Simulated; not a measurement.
CoPbBr3: settings compared

Run with:

```bash
dft run input.yaml --threads 1 --pin off --max-ram 2560MiB --backend cpu --events-out ev --progress --plain --runs-dir out
```

input.yaml:

```yaml
crystal:
  lattice:
    - [3.541098, 6.133359, 0.0]
    - [-3.541098, 6.133359, 0.0]
    - [0.0, 0.0, 6.049294]
  atoms:
    - { symbol: Co, position: [0.0, 0.0, 0.0] }
    - { symbol: Co, position: [0.0, 0.0, 0.5] }
    - { symbol: Pb, position: [0.3333, 0.3334, 0.75] }
    - { symbol: Pb, position: [0.6666, 0.6667, 0.25] }
    - { symbol: Br, position: [0.157, 0.686, 0.25] }
    - { symbol: Br, position: [0.314, 0.843, 0.75] }
    - { symbol: Br, position: [0.157, 0.157, 0.25] }
    - { symbol: Br, position: [0.843, 0.314, 0.75] }
    - { symbol: Br, position: [0.686, 0.157, 0.25] }
    - { symbol: Br, position: [0.843, 0.843, 0.75] }
  symmetry: { tolerance: 0.0003 }
kpoints:
  mp_grid: { grid: [3, 3, 3], shift: [0, 0, 0] }
magnetization:
  spin_polarized: false
scf:
  occupations: { method: gaussian, width: 0.1939 }
hamiltonian:
  pseudopotentials: { kind: paw }
  xc: pbe
basis:
  ecutwfc: 420
output:
  forces: true
  stress: true
  eigenvalues: true
```

Origin of the cell: a known structure type with other elements, at an estimated volume, so it need not be a known compound.

Output of this run (shortened):

```
Warning: the atoms were moved onto the symmetric positions of the space group found under crystal.symmetry.tolerance 3.0e-4 (fractional; no operation is sought that the atoms, as they stand i […]
Pseudopotentials: kind: paw
Pseudopotential: Co, paw, valence charge 17, recommended cutoff 420 eV (normal), Co.paw
Pseudopotential: Pb, paw, valence charge 14, recommended cutoff 420 eV (normal), Pb.paw
Pseudopotential: Br, paw, valence charge 7, recommended cutoff 420 eV (normal), Br.paw
Functional definition: PBE
  exchange = pbe_x(kappa = kappa, mu = beta*pi^2/3)
  correlation = pbe_c(beta = beta)
Crystal: 10 atoms, lattice volume = 262.767 Å³
Basis set: ecut = 420 eV, 5175 PW (Γ), exchange–correlation on 96×96×90 points (8 copies of the dense FFT grid, shifted against one another)
Bands: 63, of which v1, the nominal top of the filled ones, is band 52 counted from 1 (51 counted from 0)
Symmetry: 24 space group operations
[… 8 lines left out …]
Initial density: superposition of atomic densities (neutral atoms: chi_scale 0, normalization atom), corrected by the library's trained network
Functional: x = pbe(κ = 0.804, μ = 0.219515), c = pbe(β = 0.066725)
SCF iter   1: F=—  HF=-50766.018860 eV  Δρ=7.41e-3  dr2=2.07e-1
SCF iter   2: F=—  HF=-50766.019605 eV  Δρ=2.35e-3  dr2=3.83e-2
SCF iter   3: F=—  HF=-50766.017336 eV  Δρ=7.95e-4  dr2=3.79e-3
SCF iter   4: F=—  HF=-50766.017199 eV  Δρ=4.69e-4  dr2=7.96e-4
SCF iter   5: F=—  HF=-50766.017233 eV  Δρ=8.96e-5  dr2=3.96e-5
SCF iter   6: F=—  HF=-50766.017319 eV  Δρ=3.12e-5  dr2=6.56e-6
SCF iter   7: F=—  HF=-50766.017319 eV  Δρ=1.38e-5  dr2=9.66e-7
SCF iter   8: F=—  HF=-50766.017319 eV  Δρ=1.26e-5  dr2=1.62e-7
SCF iter   9: F=-50766.017319 eV  HF=-50766.017319 eV  Δρ=2.91e-6  dr2=3.07e-8
SCF 1 converged in 9 iterations: F = -50766.017319 eV  dr2 = 3.07e-8
SCF converged after 9 iterations
Free energy (F): -50766.017319 eV
Harris-Foulkes:  -50766.017319 eV  (|F-HF|=1.06e-9)
Internal energy: -50765.815685 eV  (E = F + TS)
E sigma→0 (E₀):  -50765.916502 eV
Entropy (-TS):   -0.201634 eV (-20.163 meV/atom)
Fermi energy:    7.854135 eV
--- Per-component energies (eV) ---
  E_band       = -1031.558021
  E_kinetic    = 2271.858282
  E_local      = -14231.852030  (includes V_loc(G=0)·N_el)
  E_nonlocal   = 2053.965816
  E_hartree    = 5945.129508
  E_xc         = -2337.970157
  E_vxc        = -1285.581627  (∫ρ·V_xc dr)
  E_paw        = -37330.346056  (= ΣΔE_a)
  E_vpaw       = -1730.196902  (= ΣTr[D̂ρ^β])
  E_aug_tail   = 0.000365  (compensation charges beyond the density's cutoff)
  E_ewald      = -7136.601413
  E_smearing   = -0.201634  (= −TS)
  Σ components = -50766.017319   (vs F -50766.017319, Δ=0.00e0)
--- Forces (eV/Å), atoms counted from 1 ---
  atom   1  Co    -0.000000    -0.000000     0.000000
  atom   2  Co    -0.000000     0.000000     0.000000
  atom   3  Pb    -0.000000    -0.000000     0.000000
[… 2 lines left out …]
  atom   6  Br     0.509660     0.294252     0.000000
  atom   7  Br     0.000000     0.588505     0.000000
  atom   8  Br    -0.509660     0.294252     0.000000
  atom   9  Br    -0.509660    -0.294252     0.000000
  atom  10  Br     0.000000    -0.588505     0.000000
  max |Σ_I F_I| component: 2.24e-16 eV/Å
--- Stress (GPa, compression-positive) ---
        0.432577      -0.000000       0.000000
        0.000000       0.432577       0.000000
        0.000000       0.000000      -0.465098
  P = ⅓ Tr σ = 0.1334 GPa (1.334 kbar)
```

The same input was run again with these changes:

1. `scf.occupations.method` gaussian → methfessel_paxton; `scf.occupations.width` 0.1939 → 0.15
2. `scf.initial_density.chi_scale` default → 0.3; `kpoints.mp_grid.grid` [3, 3, 3] → [4, 4, 4]; `basis.ecutrho_ratio` default → 4
3. `scf.occupations.method` gaussian → methfessel_paxton; `scf.occupations.width` 0.1939 → 0.1; `crystal.symmetry` { tolerance: 0.0003 } → { detect: false }; `total_charge` default → 1
4. `total_charge` default → -4; `scf.max_iter` default → 75

```csv
run,end,SCF iterations,P (GPa),max force component (eV/Å),moment (μB),ΔE(σ→0) (meV/atom)
base,converged,9,0.13,0.589,–,0
1,converged,9,0.04,0.587,–,1.12
2,converged,18,0.03,0.588,–,-5.64
3,converged,12,–,0.438,–,–
4,converged,19,–,0.631,–,–
```

Energies are compared only where functional, datasets, charge and starting cell are the same.

Not properties of the system: run 4 (a charge that the system can't hold).

Caveats of the base run: no spin polarisation, so a magnetic state may lie lower; no spin-orbit coupling, though heavy elements are present; the k mesh is coarse if the cell is a metal; wide smearing.

Run 3: charged cell with a uniform background, whose pressure depends on convention.
Run 4: charged cell with a uniform background, whose pressure depends on convention.

The base run took 6.3 s of wall time on 1 CPU thread(s) of a shared host, from the program's own first density.
